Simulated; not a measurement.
**Molecular dynamics of CmSi2 (ThSi2-type structure)**

Method: PBE, scalar-relativistic; collinear spin; PAW, 420 eV, 4×4×4 k-mesh, Gaussian smearing of 0.05 eV; PAW files: the program's generated set soft_2.

The start was a prototype's sites filled with these elements; the Crystallography Open Database holds the compound in this structure.

A 2×1×2 supercell of the relaxed crystal (24 atoms) starts from its ideal positions with Maxwell–Boltzmann velocities for 600 K; NVT with a Langevin thermostat, time step 3.0 fs.

```xyz
24
Lattice="-4.068 4.068 13.986 2.034 -2.034 6.993 4.068 4.068 -13.986" Properties=species:S:1:pos:R:3 pbc="T T T"
Cm    0.000    0.000    0.000
Cm    0.000    2.034    3.496
Si    0.000    0.000    5.826
Si    2.034    0.000    2.329
Si    2.034    0.000    4.664
Si    0.000    0.000    8.160
Cm    2.034    2.034   -6.993
Cm    2.034    4.068   -3.496
Si    2.034    2.034   -1.167
Si    4.068    2.034   -4.664
Si    4.068    2.034   -2.329
Si    2.034    2.034    1.167
Cm   -2.034    2.034    6.993
Cm   -2.034    4.068   10.489
Si   -2.034    2.034   12.819
Si    0.000    2.034    9.322
Si    0.000    2.034   11.657
Si   -2.034    2.034   15.153
Cm    0.000    4.068    0.000
Cm    0.000    6.101    3.496
Si    0.000    4.068    5.826
Si    2.034    4.068    2.329
Si    2.034    4.068    4.664
Si    0.000    4.068    8.160
```

Starting moments (μB, in the order of the atoms): 7.12, 7.12, 0.0, 0.0, 0.0, 0.0, 7.12, 7.12, 0.0, 0.0, 0.0, 0.0, 7.12, 7.12, 0.0, 0.0, 0.0, 0.0, 7.12, 7.12, 0.0, 0.0, 0.0, 0.0.

**Question.** How do temperature, potential energy and pressure develop over the first steps?

**Answer.** Kinetic energy flows into the lattice: the temperature goes from 575 K to 358 K after 18 fs and is still falling, with the potential energy 31 meV/atom over the start. Starting from the bottom of their wells, the modes swing together and trade kinetic for potential energy, and the thermostat adds or takes energy besides: kinetic plus potential energy has changed by 3 meV/atom at the last step. The run is far too short for thermal averages. The temperature counts 3N degrees of freedom, and the pressure holds the kinetic part.

| t (fs) | T (K) | E_pot − E_pot(0) (meV/atom) | P (GPa) | rms shift (Å) |
| --- | --- | --- | --- | --- |
| 0.0 | 575 | 0.0 | 0.43 | 0.000 |
| 3.0 | 543 | 1.3 | 0.44 | 0.018 |
| 6.0 | 513 | 5.2 | 0.52 | 0.035 |
| 9.0 | 463 | 11.0 | 0.62 | 0.051 |
| 12.0 | 419 | 17.8 | 0.75 | 0.066 |
| 15.0 | 390 | 24.8 | 0.90 | 0.080 |
| 18.0 | 358 | 31.0 | 1.02 | 0.092 |

Positions (Å) and forces (eV/Å) at t = 12.0 fs:

```xyz
24
Lattice="-4.068 4.068 13.986 2.034 -2.034 6.993 4.068 4.068 -13.986" Properties=species:S:1:pos:R:3:forces:R:3 pbc="T T T"
Cm   -0.004    0.008    0.004   -0.070   -0.047    0.108
Cm   -0.007    2.026    3.514    0.064   -0.113    0.034
Si   -0.031   -0.011    5.893    0.318    0.068   -0.382
Si    1.989   -0.105    2.334    0.175    1.164   -0.138
Si    2.029   -0.016    4.646   -0.463    0.131    0.230
Si   -0.044    0.014    8.232    0.143   -0.506   -0.279
Cm    2.038    2.065   -7.032   -0.171   -0.348    0.366
Cm    2.043    4.075   -3.489   -0.281   -0.161   -0.002
Si    2.033    1.959   -1.266   -0.327    0.376    0.868
Si    4.074    2.002   -4.617    0.015    0.240   -0.397
Si    4.040    1.937   -2.318    0.679    0.433   -0.058
Si    1.961    2.032    1.110    0.291   -0.184    0.312
Cm   -2.019    2.004    6.994   -0.238    0.116   -0.012
Cm   -2.024    4.062   10.498   -0.145   -0.249   -0.189
Si   -2.035    2.067   12.804    0.378   -0.128    0.491
Si    0.024    1.999    9.362   -0.060    0.799   -0.437
Si    0.026    2.018   11.649    0.043   -0.002    0.551
Si   -2.000    1.990   15.210   -0.024    0.243   -1.137
Cm   -0.012    4.089    0.014   -0.046   -0.168   -0.119
Cm   -0.011    6.091    3.490   -0.036   -0.034    0.049
Si    0.087    4.109    5.815   -1.021   -0.126    0.128
Si    1.978    4.098    2.319    0.213   -0.977    0.528
Si    2.047    4.070    4.716    0.349   -0.054   -0.919
Si   -0.076    4.099    8.124    0.213   -0.472    0.404
```

The run was cut off at its time limit; the steps shown are complete.

Cost: 14 min on 8 threads of Arm Neoverse V2, with other jobs on the host, peak memory 5.3 GiB.

Spin–orbit coupling, which matters for such heavy elements, is left out. The k-mesh is coarse, so small energy differences aren't converged.
